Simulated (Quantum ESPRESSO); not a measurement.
Simulation results for SiPO$_{3}$F$_{3}$ (made-up cell, one site empty)

All values are calculated (Quantum ESPRESSO 7.5). Calculation on a made-up crystal cell, not a measurement, with one named mistake planted (healthy values lack it): periodic Kohn-Sham density functional theory in plane waves with PseudoDojo standard norm-conserving scalar-relativistic pseudopotentials, each functional with its own files (v0.5 for PBE, v0.4.1 for LDA and PBEsol), no spin polarisation, no spin-orbit coupling, atoms not relaxed, stress positive in tension, energies less a fixed whole-eV offset for each atom's element; levels are Kohn-Sham levels at fractions of this cell's reciprocal vectors, counted from the reference band (half the neutral cell's valence electrons, rounded up) at Gamma; error bars cover cutoff and k-mesh only, not smearing or the files; each bar is the largest change over components, and at least 0.002 eV, 0.002 eV per angstrom or 0.02 GPa; a charged cell sits in a uniform background, with energy and stress on this program's zero of potential; no dispersion term; energies are for the whole cell, and the offsets were chosen from early runs and are not element reference energies; a distance is the largest change of any value in units of its error bar (the energy's for the smearing term), a scale change is of lengths, and a coarse mesh keeps the half-step shift; machines and their load varied, so run times do not measure scaling.

### SiPO$_{3}$F$_{3}$ (made-up cell, one site empty)

Intended structure:
```cif
# cell vector a (Å): 5.0185 0.0008 -0.0255
# cell vector b (Å): -2.5085 4.3150 0.0218
# cell vector c (Å): -0.0283 0.0116 5.6464
data_SiPO3F3
_symmetry_space_group_name_H-M 'P 1'
_symmetry_Int_Tables_number 1
_cell_length_a 5.0186
_cell_length_b 4.9912
_cell_length_c 5.6465
_cell_angle_alpha 89.504
_cell_angle_beta 90.578
_cell_angle_gamma 120.163
_cell_volume 122.28
loop_
_atom_site_label
_atom_site_type_symbol
_atom_site_fract_x
_atom_site_fract_y
_atom_site_fract_z
_atom_site_occupancy
P1 P 0.98505 0.45181 0.33228 1
Si1 Si 0.53368 0.54709 0.00804 1
F1 F 0.41326 0.27184 0.78177 1
O1 O 0.74034 0.14042 0.45766 1
O2 O 0.86047 0.58822 0.11693 1
F2 F 0.26186 0.41425 0.21634 1
O3 O 0.14827 0.72146 0.54163 1
F3 F 0.58171 0.84727 0.87733 1
```

- lattice type: quartz
- empty site: 1
- intended functional: pbe
- intended cutoff: 1143 eV
- intended fermi dirac smearing: 0.025 eV
- intended scf tolerance: 1e-07 eV
- intended electrons removed: 0
- healthy free energy less offsets: 23.244 eV
- healthy scf iterations: 13
- healthy smearing term minus ts: 0 eV
- healthy pressure: -8.14 GPa
- healthy stress xx: -4.22 GPa
- healthy stress yy: 12.81 GPa
- healthy stress zz: 15.82 GPa
- healthy stress yz: 5.68 GPa
- healthy stress xz: 5.28 GPa
- healthy stress xy: 0.21 GPa
- healthy reference band: 24
- fault kind: wrong functional
- fault functional: pbesol
- faulty run command: mpirun -np 4 pw.x -nk 4 -in in
- faulty run processor: AMD EPYC, older, virtual cores
- intended k mesh: 5 x 5 x 4, shifted by half a step
- structure shown: as intended, without the mistake
- faulty stress yz: withheld
- faulty stress zz: withheld

Atoms:
```
atoms element  atom site  atom energy offset (eV)
            P          2                     -189
           Si          3                     -115
            F          4                     -677
            O          5                     -452
            O          6                     -452
            F          7                     -677
            O          8                     -452
            F          9                     -677
```

Healthy forces:
```
site  x (eV/Å)  y (eV/Å)  z (eV/Å)
   2    -6.722     1.699    11.564
   3     3.395    -1.599     -5.23
   4    -0.783     2.636      3.71
   5     1.796     2.742    -4.232
   6    -0.449    -0.615    -0.214
   7     2.794    -0.646     -1.68
   8    -0.113    -3.718     -5.31
   9     0.083    -0.498     1.392
```

Healthy levels:
```
level k point  next band up (eV)
        Gamma              0.984
(1/2,1/2,1/2)              2.694
   (0.15,0,0)              1.248
   (0,0.15,0)              1.153
   (0,0,0.15)              1.126
```

Questions
1. SiPO$_{3}$F$_{3}$ (made-up cell, one site empty): faulty stress yz?
2. What faulty stress zz does the calculation give for SiPO$_{3}$F$_{3}$ (made-up cell, one site empty)?

## Answers
1. 5.616 GPa
2. 18.2 GPa

Further results for SiPO$_{3}$F$_{3}$ (made-up cell, one site empty):

- faulty free energy less offsets: 35.37 eV
- faulty scf iterations: 13
- faulty smearing term minus ts: 0 eV
- faulty pressure: -10.52 GPa
- faulty stress xx: -1.81 GPa
- faulty stress yy: 15.17 GPa
- faulty stress xz: 5.234 GPa
- faulty stress xy: 0.2228 GPa
- faulty reference band: 24
- other mistakes compared: 7
- distance from healthy: 4931 error bars
- distance from nearest other mistake: 2611 error bars
- healthy error bar energy: 0.002459 eV
- healthy error bar stress: 0.02001 GPa
- healthy error bar force: 0.002 eV/Å
- healthy error bar next band up: 0.002 eV
- faulty wall time of scf and band steps on a shared machine: 91.3 s

Faulty forces:
```
site  x (eV/Å)  y (eV/Å)  z (eV/Å)
   2    -6.647     1.709      11.5
   3      3.33    -1.558    -5.252
   4   -0.7561     2.766     3.841
   5     1.837     2.958    -4.318
   6   -0.4615   -0.7268  -0.08878
   7     2.636   -0.5519    -1.676
   8  -0.08589    -3.872    -5.483
   9    0.1475   -0.7242     1.473
```

Faulty levels:
```
level k point  next band up (eV)
        Gamma             0.9444
(1/2,1/2,1/2)              2.652
   (0.15,0,0)               1.21
   (0,0.15,0)              1.116
   (0,0,0.15)              1.087
```
